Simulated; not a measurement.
Settings compared: SnWO3

input.yaml:

```yaml
crystal:
  lattice:
    - [3.838182, 0.0, 0.0]
    - [0.0, 3.838182, 0.0]
    - [0.0, 0.0, 3.838182]
  atoms:
    - { symbol: Sn, position: [0.0, 0.0, 0.0] }
    - { symbol: W, position: [0.5, 0.5, 0.5] }
    - { symbol: O, position: [0.0, 0.5, 0.5] }
    - { symbol: O, position: [0.5, 0.0, 0.5] }
    - { symbol: O, position: [0.5, 0.5, 0.0] }
  symmetry: { tolerance: 0.0003 }
kpoints:
  mp_grid: { grid: [5, 5, 5], shift: [0, 0, 0] }
magnetization:
  spin_polarized: false
scf:
  occupations: { method: fermi_dirac }
hamiltonian:
  pseudopotentials: { kind: paw }
  xc: pbe
basis:
  ecutwfc: 420
output:
  forces: true
  stress: true
  eigenvalues: true
  write_density: true
  write_potential: true
  elf: true
  volumetric_format: npy
```

The command:

```bash
dft run input.yaml --threads 1 --pin off --max-ram 2560MiB --backend cpu --events-out ev --progress --plain --runs-dir out
```

Origin of the cell: a known structure type with other elements, at an estimated volume, so it need not be a known compound.

The smearing width isn't typed, so it takes its default of 0.1 eV.

Output of this run (shortened):

```
SCF iter   1: F=—  HF=-18110.221972 eV  Δρ=6.95e-3  dr2=6.95e-2
SCF iter   2: F=—  HF=-18110.205464 eV  Δρ=2.91e-3  dr2=8.36e-3
SCF iter   3: F=—  HF=-18110.203332 eV  Δρ=1.38e-3  dr2=1.43e-3
SCF iter   4: F=—  HF=-18110.202911 eV  Δρ=5.58e-4  dr2=1.35e-4
SCF iter   5: F=—  HF=-18110.202883 eV  Δρ=1.52e-4  dr2=1.04e-5
SCF iter   6: F=—  HF=-18110.204306 eV  Δρ=5.39e-5  dr2=1.35e-6
SCF iter   7: F=—  HF=-18110.204307 eV  Δρ=1.55e-5  dr2=1.41e-7
SCF iter   8: F=-18110.204307 eV  HF=-18110.204307 eV  Δρ=4.60e-6  dr2=8.45e-9
SCF 1 converged in 8 iterations: F = -18110.204307 eV  dr2 = 8.45e-9
SCF converged after 8 iterations
Free energy (F): -18110.204307 eV
Harris-Foulkes:  -18110.204307 eV  (|F-HF|=1.58e-9)
Internal energy: -18110.154981 eV  (E = F + TS)
E sigma→0 (E₀):  -18110.179644 eV
Entropy (-TS):   -0.049326 eV (-9.865 meV/atom)
Fermi energy:    16.789745 eV
--- Per-component energies (eV) ---
  E_band       = -123.812416
  E_kinetic    = 1177.447793
  E_local      = -2242.600737  (includes V_loc(G=0)·N_el)
  E_nonlocal   = 111.904020
  E_hartree    = 1016.171596
  E_xc         = -876.605389
  E_vxc        = -624.294379  (∫ρ·V_xc dr)
  E_paw        = -13168.177149  (= ΣΔE_a)
  E_vpaw       = -578.620263  (= ΣTr[D̂ρ^β])
  E_aug_tail   = 0.007209  (compensation charges beyond the density's cutoff)
  E_ewald      = -4128.302323
  E_smearing   = -0.049326  (= −TS)
  Σ components = -18110.204307   (vs F -18110.204307, Δ=0.00e0)
--- Forces (eV/Å), atoms counted from 1 ---
  atom   1  Sn    -0.000000    -0.000000    -0.000000
  atom   2  W      0.000000     0.000000    -0.000000
  atom   3  O      0.000000     0.000000     0.000000
  atom   4  O     -0.000000    -0.000000    -0.000000
  atom   5  O      0.000000    -0.000000    -0.000000
  max |Σ_I F_I| component: 0.0 eV/Å
--- Stress (GPa, compression-positive) ---
       36.042338       0.000000       0.000000
        0.000000      36.042338       0.000000
        0.000000       0.000000      36.042338
  P = ⅓ Tr σ = 36.0423 GPa (360.423 kbar)
```

The same input was run again with these changes:

1. `kpoints.mp_grid.grid` [5, 5, 5] → [8, 8, 8]
2. `hamiltonian.pseudopotentials` { kind: paw } → { kind: paw, source: jth }; `magnetization` { spin_polarized: false } → { noncollinear: true, spin_orbit: true }; `scf.initial_density.chi_scale` default → 0.1; typed moments: none
3. `scf.occupations.method` fermi_dirac → gaussian; `scf.occupations.width` default → 0.05; `hamiltonian.xc` pbe → pbesol; `scf.mixing.algorithm` default → anderson; `scf.mixing.beta` default → 0.3; `scf.mixing.ndim` default → 2
4. `kpoints.mp_grid.grid` [5, 5, 5] → [6, 6, 6]

```csv
run,end,SCF iterations,P (GPa),max force component (eV/Å),moment (μB),ΔE(σ→0) (meV/atom)
base,converged,8,36.04,0.000,–,0
1,converged,7,36.18,0.000,–,7.25
2,input refused,0,–,–,–,–
3,converged,16,27.60,0.000,–,–
4,converged,7,35.88,0.000,–,-1.17
```

Energies are compared only where functional, datasets, charge and starting cell are the same.

Caveats of the base run: no moments, though an odd count or open d shells may carry them; no spin-orbit coupling, though heavy elements are present; the given cell is far from equilibrium, with atoms too close or a volume far off; the k mesh is coarse if the cell is a metal.

The base run took 1.6 s on 1 thread of Intel(R) Xeon(R) 6975P-C (Granite Rapids), with other jobs on the host, peak memory 0.34 GiB, from the program's own first density.
